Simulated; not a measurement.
A starting guess for BaTi₂Te₂O:

```
CELL_PARAMETERS angstrom
      3.95100     0.00000     0.00000
      0.00000     3.95100     0.00000
      0.00000     0.00000     7.98400
ATOMIC_POSITIONS crystal
  Ba 0.00000 0.00000 0.00000
  Ti 0.50000 0.00000 0.50000
  Ti 0.00000 0.50000 0.50000
  Te 0.50000 0.50000 0.74523
  Te 0.50000 0.50000 0.25477
  O  0.00000 0.00000 0.50000
```

Spin-polarised; directions of the starting spins, atom by atom: 0 ↑ ↑ 0 0 0.

**Question.** What pressure and largest force component does plane-wave PAW PBE find here?

**Answer.** 11.6 GPa and 0.92 eV/Å.

**Question.** Cell and atoms are relaxed under the start's symmetry. What changes?

**Answer.** The volume grows by 11.0 % and the energy changes by -88 meV/atom; space group P4/mmm. Structure at the end of this first relaxation, on a coarse k-mesh:
```
CELL_PARAMETERS angstrom
      4.13571     0.00000     0.00000
      0.00000     4.13571     0.00000
      0.00000     0.00000     8.09088
ATOMIC_POSITIONS crystal
  Ba 0.00000 0.00000 0.00000
  Ti 0.50000 0.00000 0.50000
  Ti 0.00000 0.50000 0.50000
  Te 0.50000 0.50000 0.74979
  Te 0.50000 0.50000 0.25021
  O  0.00000 0.00000 0.50000
```

The start of the workflow was typed in or built on a structure type; neither database checked (COD, Materials Project) lists it. Its standing as an ambient phase is unchecked. The cell was relaxed with PBE under the symmetry of its start; whether a distortion lowers the energy is not shown. The workflow began spin-polarised and lost its moments. Spin–orbit coupling is left out wherever it is not named.

Potentials: the earlier of the program's two PAW sets.
